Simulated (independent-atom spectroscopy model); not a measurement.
## GdH₃O₃: microprobe k-ratios

Material: GdH₃O₃, density 5.583 g/cm³ (from a cell in the Crystallography Open Database). k-ratios are calculated against notional pure-element standards by Monte Carlo with 8000 tracks; absorption is included, secondary fluorescence is not, and H to Be give no line. Absorption of lines under 1 keV comes from tables that are poor there, so their k-ratios are uncertain by tens of per cent; lines near an edge of the matrix are ill-defined too.

Input settings:

```yaml
task: "epma"
elements: ["Gd", "H", "O"]
counts: [1, 3, 3]
density: 5.583   # g/cm^3
beam_energy: 20.0   # keV
take_off_angle: 52.5   # deg
```

Beam 20 keV at normal incidence, take-off angle 52.5°.

```csv
line,mass share (%),k-ratio,k / mass fraction,escaping fraction,mean depth (nm)
Gd Lα,75.5,0.658,0.87,0.95,400
O Kα,23.0,0.130,0.56,0.27,500
```

Run: 0.90 s of CPU time on 1 thread of Intel(R) Xeon(R) Processor @ 2.60GHz (shared host), peak memory 0.87 GiB. The time includes the standards where they had not yet been cached.
